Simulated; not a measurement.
**Question.** TaRu (L1₀ or tetragonal B2, space group No. 123) is relaxed with PBE in a plane-wave PAW code. What lattice parameters of the conventional cell result?

**Answer.** a = 3.056 Å, c = 3.424 Å.

Space group P4/mmm (L1₀ or tetragonal B2). The workflow started from an entry of the Crystallography Open Database (COD), which files this formula under 2 space groups. Whether it is the stable phase at ambient conditions was not checked. The PBE relaxation kept the symmetry of its start; whether a distortion lowers the energy is not shown. The run is not spin-polarised. Axis ratios of metals converge slowly with the k-mesh, so a and c are less sure than the volume. Spin–orbit coupling is left out wherever it is not named.

Potentials: the later of the program's two PAW sets.
